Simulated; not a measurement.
LiF (zinc blende, F-43m) at seven volumes, PBEsol (plane waves, PAW), scaled uniformly. One row is withheld.

| V (Å³/atom) | P (GPa) | gap on the k-mesh (eV) |
|---|---|---|
| 9.108 | 6.24 | 8.20 |
| 9.408 | ? | ? |
| 9.709 | 1.76 | 7.84 |
| 10.009 | -0.01 | 7.68 |
| 10.309 | -1.51 | 7.53 |
| 10.609 | -2.81 | 7.38 |
| 10.910 | -3.92 | 7.25 |

Problem. Fit the shown pressures and predict the withheld one.

Solution. P = (3/2)B₀(x^(7/2) − x^(5/2))[1 + (3/4)(B′ − 4)(x − 1)] with x = (V₀/V)^(2/3). Least squares on the six rows gives V₀ = 10.008 Å³/atom, B₀ = 54.4 GPa, B′ = 4.17. At V = 9.408, x = 1.0421 and P = 3.83 GPa. The run itself gave 3.82 GPa.

Problem. Do the same for the gap.

Solution. A parabola in y = ln(V/V₀) gives E_g = 7.68 + (-5.2)y + (3)y² eV; at y = -0.0618 that is 8.01 eV. The run gave 8.01 eV.

The start of the workflow was typed in or built on a structure type; neither database checked (COD, Materials Project) lists it. It is not the phase usual at ambient conditions (space group No. 225). The cell was relaxed with PBEsol under the symmetry of its start; phonons on a q-mesh show no instability.

Potentials: the earlier of the program's two PAW sets. The files were generated under PBE; for other functionals the program regenerates the frozen cores, and for LDA and PBEsol the local potential too.
